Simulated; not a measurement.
GdCd (CsCl type, Pm-3m) at seven volumes, plane-wave PAW r²SCAN, scaled uniformly. One row is withheld.

```json
[
 {"V (Å³/atom)": "24.161", "P (GPa)": "6.59"},
 {"V (Å³/atom)": "24.957", "P (GPa)": "4.04"},
 {"V (Å³/atom)": "25.754", "P (GPa)": "1.86"},
 {"V (Å³/atom)": "26.550", "P (GPa)": "0.00"},
 {"V (Å³/atom)": "27.347", "P (GPa)": "-1.58"},
 {"V (Å³/atom)": "28.143", "P (GPa)": "?"},
 {"V (Å³/atom)": "28.940", "P (GPa)": "-4.09"}
]
```

Q: Fit the shown pressures and predict the withheld one.

A: P = (3/2)B₀(x^(7/2) − x^(5/2))[1 + (3/4)(B′ − 4)(x − 1)] with x = (V₀/V)^(2/3). Least squares on the six rows gives V₀ = 26.552 Å³/atom, B₀ = 57.1 GPa, B′ = 4.27. At V = 28.143, x = 0.9619 and P = -2.94 GPa. The run itself gave -2.94 GPa.

The workflow started from a Materials Project entry (that database holds measured and hypothetical structures alike); the Crystallography Open Database copy checked does not list it. Whether it is the stable phase at ambient conditions was not checked. The cell was relaxed with r²SCAN under the symmetry of its start; whether a distortion lowers the energy is not shown. Magnetic state: ferromagnetic, chosen from 4 collinear starts compared on coarse meshes (ties went to the first, and starts can fall back to one state), not a proven ground state. Caveat: open 4f shells can settle in a state that is not the lowest. Other orbital occupations within this spin state were not tried. No Hubbard U is applied. Scalar-relativistic: spin–orbit coupling is off unless named, which matters more the heavier the elements.

Potentials: the later of the program's two PAW sets.
